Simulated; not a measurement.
BaGaSnH (space group P3m1)

```
BaGaSnH
1.0
    4.54414     0.00000     0.00000
   -2.27207     3.93534     0.00000
    0.00000     0.00000     5.32118
Ba Ga Sn H
1 1 1 1
Cartesian
  0.00000   2.62356   5.30207
  0.00000   0.00000   2.20826
  2.27207   1.31178   2.87033
  0.00000   0.00000   0.49425
```

In each cell atom 1 (Ba, nearest neighbour H at 2.673 Å; its periodic images, 4.5 Å or more away, move with it) moves by s·(-0.850, 0.491, 0.192) (towards the nearest neighbour), the rest being held.

Computed with r2SCAN+rVV10 (plane waves to 500 eV, PAW, scalar-relativistic). k mesh 7×7×5 (Γ-centred), Fermi-Dirac smearing 0.05 eV. The energy includes the smearing's −TS. BaGaSnH was relaxed with its symmetry unable to fall. The zero of ΔE is the undisplaced structure.

Successive frames, forces in eV/Å:

```json
[
 {"frame": "s = -0.160 Å", "ΔE (meV/cell)": "40", "F on Ba1": "(-0.417, 0.241, 0.087)", "F on Ga2": "(0.110, -0.063, -0.040)", "F on Sn3": "(0.177, -0.102, -0.077)", "F on H4": "(0.130, -0.075, 0.029)"},
 {"frame": "s = 0.000 Å", "ΔE (meV/cell)": "0", "F on Ba1": "(0.000, 0.000, 0.000)", "F on Ga2": "(0.000, 0.000, -0.003)", "F on Sn3": "(0.000, 0.000, 0.000)", "F on H4": "(0.000, 0.000, 0.002)"},
 {"frame": "s = 0.160 Å", "ΔE (meV/cell)": "45", "F on Ba1": "(0.499, -0.288, -0.135)", "F on Ga2": "(-0.167, 0.096, 0.055)", "F on Sn3": "(-0.127, 0.074, 0.052)", "F on H4": "(-0.205, 0.118, 0.028)"}
]
```

Task: What are the energy and the forces in the next frame, s = 0.320 Å?

Result: ΔE (meV/cell) = 200.

| atom | Fx | Fy | Fz |
|---|---|---|---|
| Ba1 | 1.161 | -0.670 | -0.373 |
| Ga2 | -0.399 | 0.231 | 0.156 |
| Sn3 | -0.223 | 0.129 | 0.093 |
| H4 | -0.538 | 0.311 | 0.123 |

(A displaced cell: forces are minus the slopes of the energy, force constants its curvatures, and phonons follow from these.)
